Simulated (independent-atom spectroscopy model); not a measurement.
Calculated thin-foil intensities (RBEB ionisation, xraylib yields and rates) for an ideal detector. Only a fixed set of main lines is modelled (Kα, Kβ; from Sc Lℓ, Lη, Lα, Lβ1-4,6,15, Lγ1-3; from Gd Mα and Mβ, which are rough), and Siegbahn partners within 80 eV are merged at their weighted mean. Lines under 0.5 % are left out. Conditions: 300 keV beam, spectrum up to 20 keV.

Q: Every element of the compound shows at least one peak. Which elements are present, and in what ratio?

```tsv
energy (keV)	relative intensity
1.487	100.0
1.554	1.3
2.503	3.2
2.660	0.97
2.838	86.9
2.990	32.3
3.062	7.5
3.087	0.60
3.172	7.0
3.329	2.7
3.553	1.3
5.177	1.7
5.843	40.8
6.438	2.7
6.457	18.2
6.571	3.9
6.844	6.8
7.484	3.1
7.784	1.6
```

In this model the signal per atom, relative to the largest, is 0.767 for the peak at 1.487, 1.00 for the peak at 2.838, 0.939 for the peak at 5.843.

A: EuAl₃Pd₂. Assignments: 1.487 Al Kα1,2, 1.554 Al Kβ1,3, 2.503 Pd Lℓ, 2.660 Pd Lη, 2.838 Pd Lα1,2, 2.990 Pd Lβ1, 3.062 Pd Lβ3,4, 3.087 Pd Lβ6, 3.172 Pd Lβ2,15, 3.329 Pd Lγ1, 3.553 Pd Lγ2,3, 5.177 Eu Lℓ, 5.843 Eu Lα1,2, 6.438 Eu Lβ4, 6.457 Eu Lβ1, 6.571 Eu Lβ3, 6.844 Eu Lβ2,15, 7.484 Eu Lγ1, 7.784 Eu Lγ2,3. Intensity over signal per atom gives Al 100.0/0.767 ≈ 130, Pd 86.9/1.00 ≈ 87, Eu 40.8/0.939 ≈ 43, in the ratio 3 : 2 : 1.
